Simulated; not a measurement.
Rb₂O (anti-fluorite)

```xyz
3
Lattice="-2.3641 2.3662 3.3448 2.3641 -2.3662 3.3448 2.3641 2.3662 -3.3448" Properties=species:S:1:pos:R:3 pbc="T T T"
Rb     2.3641     0.0000     1.6725
Rb     0.0000     2.3662     1.6723
O      0.0000     0.0000     0.0000
```

The volume is varied about the relaxed value V₀ at fixed cell shape. The atoms relax within the cell's symmetry.

All values below come from PBEsol (plane waves to 420 eV, PAW, scalar-relativistic). k mesh 10×10×10 (Γ-centred), Fermi-Dirac smearing 0.05 eV. E stands for the smeared free energy. Stress and pressure are positive under compression. Left out: the 2 most compressed of 9 points, which converged but whose forces at close contacts were not checked. Rb2O was relaxed with its symmetry unable to fall. The relaxation of Rb2O began in Pnnm and ended in this group. The zero of ΔE is the relaxed starting cell.

```json
[
 {"V (Å³/cell)": "72.60", "ΔE (kJ/mol of atoms)": "___", "P (GPa)": "___"},
 {"V (Å³/cell)": "73.72", "ΔE (kJ/mol of atoms)": "0.04", "P (GPa)": "0.42"},
 {"V (Å³/cell)": "74.84", "ΔE (kJ/mol of atoms)": "0.00", "P (GPa)": "0.00"},
 {"V (Å³/cell)": "75.97", "ΔE (kJ/mol of atoms)": "0.04", "P (GPa)": "-0.39"},
 {"V (Å³/cell)": "77.09", "ΔE (kJ/mol of atoms)": "___", "P (GPa)": "-0.75"},
 {"V (Å³/cell)": "78.21", "ΔE (kJ/mol of atoms)": "0.38", "P (GPa)": "-1.08"},
 {"V (Å³/cell)": "79.33", "ΔE (kJ/mol of atoms)": "___", "P (GPa)": "-1.38"}
]
```

Complete the blanks.


- 72.60, ΔE (kJ/mol of atoms): 0.19
- 72.60, P (GPa): 0.88
- 77.09, ΔE (kJ/mol of atoms): 0.17
- 79.33, ΔE (kJ/mol of atoms): 0.66

(Under strain, the slope of the energy per volume gives the stress and its curvature an elastic modulus.)
